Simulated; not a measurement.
# Two-dimensional HfAs₄Si₂, first-principles data

HfAs4Si2:
```
CELL_PARAMETERS angstrom
      3.77769     0.00000     0.00000
     -1.88885     3.27158     0.00000
      0.00000     0.00000    46.00000
ATOMIC_POSITIONS crystal
  As 0.33333 0.66667 0.39254
  Si 0.66667 0.33333 0.41543
  As 0.66667 0.33333 0.46610
  Hf 0.00000 0.00000 0.50000
  As 0.33333 0.66667 0.53390
  Si 0.33333 0.66667 0.58457
  As 0.66667 0.33333 0.60746
```
Free-standing layer in the xy plane with vacuum along z and no interaction between images.

Method: plane-wave PAW PBE. Lattice and atoms are relaxed at this level; other levels are named.

### Structure

```
Quantity                                     Value
-------------------------------------  -----------
In-plane lattice                       a = 3.778 Å
Distance between the outermost nuclei       9.89 Å
```

### Electronic structure

```
Property                         Value
----------------------------  --------
Electronic character          metallic
Work function                  4.51 eV
Gap with spin–orbit coupling      none
```

### Phonons

```
Property                                          Result
-----------------------------  -------------------------
Highest zone-centre frequency                   442 cm⁻¹
Dynamical stability at Γ       no clearly imaginary mode
```

Space group P-3m1 (MA2Z4 (octahedral core, outer Z over the far inner Z)-type). The layer was typed in or built on a layer type; whether it exists free-standing was not checked. Symmetry was held in the PBE relaxation. The run is not spin-polarised. As this level gives no gap, phonon frequencies hold no LO–TO term and depend on the k-mesh and smearing (Fermi–Dirac, 0.1 eV here). Spin–orbit coupling is left out wherever it is not named.

Potentials: the later of the program's two PAW sets.
